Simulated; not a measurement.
The relaxed structure here is a generated cell of Ni: the first start was made by placing the elements on the sites of a structure type, and the end was not matched to a known phase here, so it may be hypothetical. Known forms of Ni include space group No. 225.

One stationary structure of Ni. Method: r2SCAN (plane waves to 500 eV, PAW, scalar-relativistic).

```cif
data_Ni2
_chemical_formula_sum 'Ni2'
_space_group_name_H-M_alt 'P 1'
_space_group_IT_number 1
_cell_length_a 2.44604
_cell_length_b 2.44604
_cell_length_c 4.06939
_cell_angle_alpha 90.000
_cell_angle_beta 90.000
_cell_angle_gamma 120.000
loop_
_space_group_symop_operation_xyz
  'x, y, z'
loop_
_atom_site_label
_atom_site_type_symbol
_atom_site_fract_x
_atom_site_fract_y
_atom_site_fract_z
_atom_site_occupancy
Ni1 Ni 0.66667 0.33333 0.75000 1
Ni2 Ni 0.33333 0.66667 0.25000 1
```

**Question.** Find the space group and the Wyckoff positions (tolerance 0.01 Å).

**Answer.** Space group P6₃/mmc (No. 194); a = b = 2.446 Å, c = 4.069 Å, α = β = 90.00°, γ = 120.00°

```
atom  site  symmetry       x       y       z
----  ----  --------  ------  ------  ------
Ni      2c      -6m2  0.3333  0.6667  0.2500
```

This is the hcp (Mg type).

**Question.** Give the shortest distances between elements (the closest pairs, up to four, under 3.6 Å).

**Answer.** Ni–Ni 2.45 Å.

The volume per atom is 10.54 Å³ and the band gap comes out as no gap (metallic). The density of states at the Fermi level comes out as about 1.7 states/eV/atom (0.05 eV Fermi–Dirac broadening, 22×22×12 k-mesh). The magnetic moment is net 0.71 μB/atom, ferromagnetic.

Spin state reached: ferromagnetic (net 0.71 μB/atom), from parallel starting moments; other spin orders were not run from this start. r2SCAN tends to overstate moments in metals.

The relaxation began from a disturbed two-atom cell with only inversion symmetry (P-1), so the hcp symmetry was reached and not imposed. Distortions that need a larger cell were not open to it.

It was reached from a disturbed copy of a Im-3m (No. 229) cell (bcc (W type)), against which it lies -0.07 eV/atom.
